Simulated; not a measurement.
A run. Input:

Input:
```yaml
crystal:
  lattice:
    - [3.9383738351, 0.0, 0.0]
    - [0.0, 3.9383738351, 0.0]
    - [0.0, 0.0, 3.9383738351]
  atoms:
    - { symbol: Sn, position: [0.0, 0.0, 0.0] }
    - { symbol: Pd, position: [0.0, 0.5, 0.5] }
    - { symbol: Pd, position: [0.5, 0.0, 0.5] }
    - { symbol: Pd, position: [0.5, 0.5, 0.0] }
kpoints:
  mp_grid: { grid: [10, 10, 10] }
  band_path:
    path:
      - [[0.0, 0.0, 0.0], [0.0, 0.5, 0.0], [0.5, 0.5, 0.0], [0.0, 0.0, 0.0], [0.5, 0.5, 0.5], [0.0, 0.5, 0.0]]  # Γ-X-M-Γ-R-X
      - [[0.5, 0.5, 0.5], [0.5, 0.5, 0.0]]  # R-M
    npoints: 18
basis: { xc_grid: 2 }
hamiltonian:
  xc: lda
  pseudopotentials: { kind: paw }
scf:
  n_extra_bands: 8
  convergence: { dr2_threshold: 0.0000000001 }
  occupations: { method: gaussian, width: 0.1 }
checkpoint: { write: metal.run }
output:
  forces: true
  stress: true
  eigenvalues: true
  cutoff_correction: 700 eV
  dos:
    e_range: [-15.0, 12.0]
    de: 0.05
    nscf_kmesh: { grid: [16, 16, 16] }
    projected: { site_lists: { cell: [Pd, Sn] } }
```

Output (shortened):

```
Pseudopotential: Sn, paw, valence charge 14
Pseudopotential: Pd, paw, valence charge 18
Functional definition: SPW92
Crystal: 4 atoms, lattice volume = 61.087 Å³
Basis set: ecut = 420 eV, 1213 PW (Γ), exchange–correlation on 54×54×54 points (8 copies of the dense FFT grid, shifted against one another)
Bands: 42, of which v1, the nominal top of the filled ones, is band 34 counted from 1 (33 counted from 0)
Symmetry: 48 space group operations
Space group: Pm-3m (ITA 221), of the structure as read, at distance tolerance 3.9e-5 Å
k-points: 56 of 1000
SCF iter   1: F=—  HF=-26415.481778 eV  |F-HF|=—  |Δ(HF+E_count)|=         —  Δρ=1.32e-2  dr2=9.04e-2  ethr=1.77e-3  ⟨swp⟩=6.4  Hψ=9402  notcnv=0  defer=17
preconditioner: auto → Kerker (q_TF=auto, 2.777 Å⁻¹)
SCF iter   2: F=—  HF=-26415.462796 eV  |F-HF|=—  |Δ(HF+E_count)|=   1.90e-2  Δρ=5.70e-3  dr2=1.62e-2  ethr=1.33e-4  ⟨swp⟩=1.7  Hψ=3408  notcnv=0  defer=40
SCF iter   3: F=—  HF=-26415.458637 eV  |F-HF|=—  |Δ(HF+E_count)|=   4.16e-3  Δρ=1.02e-3  dr2=4.80e-4  ethr=2.38e-5  ⟨swp⟩=2.1  Hψ=2969  notcnv=0  defer=40
SCF iter   4: F=—  HF=-26415.458507 eV  |F-HF|=—  |Δ(HF+E_count)|=   1.30e-4  Δρ=1.72e-4  dr2=2.39e-5  ethr=7.05e-7  ⟨swp⟩=2.4  Hψ=3490  notcnv=0  defer=40
SCF iter   5: F=—  HF=-26415.458501 eV  |F-HF|=—  |Δ(HF+E_count)|=   6.35e-6  Δρ=3.49e-5  dr2=9.74e-7  ethr=3.52e-8  ⟨swp⟩=2.1  Hψ=2936  notcnv=0  defer=40
SCF iter   6: F=—  HF=-26415.458501 eV  |F-HF|=—  |Δ(HF+E_count)|=   6.27e-7  Δρ=7.65e-6  dr2=2.51e-8  ethr=1.43e-9  ⟨swp⟩=2.1  Hψ=3261  notcnv=0  defer=40
SCF iter   7: F=—  HF=-26415.458501 eV  |F-HF|=—  |Δ(HF+E_count)|=   5.06e-9  Δρ=1.84e-6  dr2=1.53e-9  ethr=3.69e-11  ⟨swp⟩=2.2  Hψ=3245  notcnv=0  defer=40
SCF iter   8: F=-26415.458501 eV  HF=-26415.458501 eV  |F-HF|=1.09e-10  |Δ(HF+E_count)|=  1.78e-10  Δρ=4.08e-7  dr2=8.99e-11  ethr=1.00e-12  ⟨swp⟩=9.4  Hψ=10668  notcnv=0
SCF 1 converged in 8 iterations: F = -26415.458501 eV  dr2 = 8.99e-11
NSCF: frozen V_eff on 110 k-points
NSCF: frozen V_eff on 165 k-points
SCF converged after 8 iterations
Free energy (F): -26415.458501 eV
Harris-Foulkes:  -26415.458501 eV  (|F-HF|=1.09e-10)
Internal energy: -26415.453967 eV  (E = F + TS)
E sigma→0 (E₀):  -26415.456234 eV
Entropy (-TS):   -0.004535 eV (-1.134 meV/atom)
Estimated correction to a cutoff of 700 eV: -0.007846 eV
Fermi energy:    19.444333 eV
--- Per-component energies (eV) ---
  E_band       = -402.420124
  E_kinetic    = 1738.134804
  E_local      = -5925.200864  (includes V_loc(G=0)·N_el)
  E_nonlocal   = 642.463427
  E_hartree    = 2619.190241
  E_xc         = -885.185851
  E_vxc        = -737.077114  (∫ρ·V_xc dr)
  E_paw        = -14868.635797  (= ΣΔE_a)
  E_vpaw       = -1359.121774  (= ΣTr[D̂ρ^β])
  E_aug_tail   = 0.000555  (compensation charges beyond the density's cutoff)
  E_ewald      = -9738.687582
  E_core_change = 2.467100  (= ΣΔE_core)
  E_smearing   = -0.004535  (= −TS)
  E_closure    = 0.000000  (closes the sum)
  Σ components = -26415.458501   (vs F -26415.458501, Δ=0.00e0)
  [band-id]    e_kinetic+e_local+e_nonlocal+2·e_hartree+e_vxc+e_vpaw+e_augmentation_tail = -402.420483   (vs E_band -402.420124, Δ=-3.59e-4)
--- Forces (eV/Å), atoms counted from 1 ---
  atom   1  Sn     0.00000000     0.00000000     0.00000000
  atom   2  Pd     0.00000000     0.00000000     0.00000000
  atom   3  Pd     0.00000000     0.00000000     0.00000000
  atom   4  Pd     0.00000000     0.00000000     0.00000000
  max |Σ_I F_I| component: 0.0 eV/Å
--- Stress (GPa, compression-positive) ---
       -0.000108       0.000000       0.000000
        0.000000      -0.000108       0.000000
        0.000000       0.000000      -0.000108
  P = ⅓ Tr σ = -0.0001 GPa (-0.001 kbar)
--- Band table (eV; the first three rows and the last of 56) ---
  k-point 0: bands = ["-64.6393", "-64.5915", "-64.5915", "-30.5536", "-30.5536", "-30.5536", "-30.4489", "-30.4489", "-30.4489", "-30.2505", "-30.2505", "-30.2505", "-1.8451", "-1.8451", "-1.8259", "-1.8259", "-1.8259", "8.7765", "13.8038", "14.8120", …
  k-point 1: bands = ["-64.6383", "-64.5926", "-64.5915", "-30.5504", "-30.5504", "-30.5489", "-30.4499", "-30.4499", "-30.4492", "-30.2559", "-30.2528", "-30.2528", "-1.8437", "-1.8405", "-1.8257", "-1.8247", "-1.8247", "8.8787", "13.8743", "14.7383", …
  k-point 2: bands = ["-64.6353", "-64.5955", "-64.5915", "-30.5414", "-30.5414", "-30.5358", "-30.4529", "-30.4529", "-30.4500", "-30.2708", "-30.2590", "-30.2590", "-1.8400", "-1.8284", "-1.8250", "-1.8213", "-1.8213", "9.1768", "14.0488", "14.4904", …
  k-point 55: bands = ["-64.6073", "-64.6073", "-64.6073", "-30.5788", "-30.5788", "-30.5788", "-30.5312", "-30.3618", "-30.3618", "-30.3618", "-30.2128", "-30.2128", "-1.8417", "-1.8417", "-1.8417", "-1.7773", "-1.7773", "10.7073", "14.6490", "14.6490", …
```

Cost: very roughly 40 core-seconds on shared cores.

The first step of the workflow began from a Materials Project structure, measured or hypothetical; the Crystallography Open Database files this formula in space group No. 221, but the cells were not matched. Whether it is the stable phase at ambient conditions was not checked. The cell was relaxed with LDA under the symmetry of its start; of distortions, only those at the zone centre were tested. The run is not spin-polarised. Spin–orbit coupling is left out wherever it is not named.

Potentials: the later of the program's two PAW sets.

The program is a plane-wave DFT code.
